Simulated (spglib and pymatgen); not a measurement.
```yaml
crystal:
  lattice:
    - [0.00000, 3.50655, 3.50655]
    - [3.50655, 0.00000, 3.50655]
    - [3.50655, 3.50655, 0.00000]
  atoms:
    - { symbol: Cs, position: [0.00000, 0.00000, 0.00000] }
    - { symbol: Cl, position: [0.50000, 0.50000, 0.50000] }
```

Give it as an XYZ file.


```xyz
2
Lattice="0.0000 3.5065 3.5065 3.5065 0.0000 3.5065 3.5065 3.5065 0.0000" Properties=species:S:1:pos:R:3 pbc="T T T"
Cs     0.0000     0.0000     0.0000
Cl     3.5065     3.5065     3.5065
```

The structure is the DFT-relaxed one (GGA, GGA+U or r2SCAN) of Materials Project entry mp-573697. (spglib and pymatgen; tolerance 0.01 Å.)
